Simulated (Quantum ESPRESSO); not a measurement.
Field gradients of CsI from the PAW reconstruction of the field gradient on a scalar-relativistic PBE ground state (a modified build of Quantum ESPRESSO, JTH datasets), 20 Ha, k-mesh 2×4×3 through Γ:

```yaml
crystal:
  lattice:
    - [11.01595, 0.00000, 0.00000]
    - [0.00000, 5.49736, 0.00000]
    - [0.00000, 0.00000, 7.82524]
  atoms:
    - { symbol: Cs, position: [0.11866, 0.25000, 0.25073] }
    - { symbol: Cs, position: [0.88134, 0.75000, 0.74927] }
    - { symbol: Cs, position: [0.38134, 0.75000, 0.75073] }
    - { symbol: Cs, position: [0.61866, 0.25000, 0.24927] }
    - { symbol: I, position: [0.13132, 0.25000, 0.75087] }
    - { symbol: I, position: [0.86868, 0.75000, 0.24913] }
    - { symbol: I, position: [0.36868, 0.75000, 0.25087] }
    - { symbol: I, position: [0.63132, 0.25000, 0.74913] }
```
The geometry is a computed Materials Project entry, not a measured one. It is CsI in Pnma; whether this form has been observed was not checked. Stability against distortions was not tested.

Vzz is the sum of three terms, each taken along its main axis: the smooth valence density, the ions (nucleus and frozen core) with the augmentation charges of all other spheres, and the all-electron minus smooth density in the atom's own sphere. The split hangs on the datasets.  Cores are frozen. Cs had no test against all-electron runs. Spin–orbit coupling is left out, a limit on Cs.

```tsv
site	smooth valence density	ions and other spheres	own sphere	Vzz (a.u.)
Cs (atoms 1, 2, 3, 4)	0.002	-0.002	(withheld)	(withheld)
```

**Question.** Complete the blanks.

**Answer.** 
- Cs (atoms 1, 2, 3, 4), own sphere: 0.035
- Cs (atoms 1, 2, 3, 4), Vzz (a.u.): 0.035
